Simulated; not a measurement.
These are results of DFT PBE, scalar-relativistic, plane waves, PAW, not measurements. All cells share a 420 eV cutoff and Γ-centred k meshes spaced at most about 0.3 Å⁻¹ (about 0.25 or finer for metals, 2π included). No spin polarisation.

Formation energies are uncorrected and refer to the elements' standard structures at the same level.

All energies are static (0 K, no zero-point motion). For metals, differences of a few meV/atom aren't resolved.

The competitors are the elements and 6 reference phases of this chemical system (from databases or known types: Al2Cu, Al3Cu, Al3Cu2, Al4Cu9, AlCu, AlCu3), relaxed at the same level; other known phases may be missing.

Problem. Suggest a crystal containing Al and Cu that lies within 0.1 eV/atom of the hull of database phases or under it, and is metallic.

Solution. AlCu5, space group P-62m (No. 189), at -0.130 eV/atom against the elements, with no gap on its mesh. Al is surrounded by 12 Cu at 2.59 Å; Cu on a site of symmetry m2m has 10 Cu at 2.59–2.60 Å and 2 Al at 2.59 Å; Cu on a site of symmetry -6 has 9 Cu at 2.59 Å and 3 Al at 2.59 Å.

```
CELL_PARAMETERS angstrom
4.48974 0.00000 0.00000
-2.24487 3.88823 0.00000
0.00000 0.00000 4.23406
ATOMIC_POSITIONS crystal
Al 0.00000 0.00000 0.50000
Cu 0.66587 0.00000 0.00000
Cu 0.00000 0.66587 0.00000
Cu 0.33413 0.33413 0.00000
Cu 0.33333 0.66667 0.50000
Cu 0.66667 0.33333 0.50000
```

The lowest competing mixture:

| phase | space group | source | share of atoms | ΔE_f (eV/atom) |
| --- | --- | --- | --- | --- |
| Cu | - | element | 0.3333 | -0.0001 |
| AlCu3 | Pmmn (No. 59) | Materials Project | 0.6667 | -0.192 |

The lowest database cell of Cu (-0.0001) lies slightly below the reference, hence the non-zero entry.

The candidate lies level with it within the noise. The candidate matches no cell in the subsets of the Crystallography Open Database and the Materials Project at hand. The answer needn't be unique; the calculation gave this one.
